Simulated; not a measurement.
The relaxed structure here is a generated cell of ZrSi2: the first start was made by a random draw of sites in a space group, and the end was not matched to a known phase here, so it may be hypothetical.

The end point of a relaxation of ZrSi$_{2}$. Space group I4/mmm (No. 139). Method: r2SCAN (plane waves to 500 eV, PAW, scalar-relativistic).

```cif
data_Si2Zr
_chemical_formula_sum 'Si2 Zr1'
_space_group_name_H-M_alt 'P 1'
_space_group_IT_number 1
_cell_length_a 4.40478
_cell_length_b 4.40478
_cell_length_c 4.40478
_cell_angle_alpha 105.708
_cell_angle_beta 105.708
_cell_angle_gamma 117.291
loop_
_space_group_symop_operation_xyz
  'x, y, z'
loop_
_atom_site_label
_atom_site_type_symbol
_atom_site_fract_x
_atom_site_fract_y
_atom_site_fract_z
_atom_site_occupancy
Si1 Si 0.50000 0.00000 0.50000 1
Si2 Si 0.00000 0.50000 0.50000 1
Zr1 Zr 0.50000 0.50000 0.00000 1
```

| Item | Value |
|---|---|
| Volume per atom | 21.62 Å³ |
| Band gap | zero (metallic) |
| Density of states at the Fermi level | about 0.69 states/eV/atom (0.05 eV Fermi–Dirac broadening, 13×13×13 k-mesh) |
| Shortest distances | Si–Si 2.29 Å; Si–Zr 2.66 Å |
| k-mesh | 13×13×13 |

No spin polarisation in the result.

The run could not lose the symmetry of its start: the end is stationary, and may be a saddle point rather than a minimum.

All atoms sit on sites fixed by symmetry, so only the cell could relax.
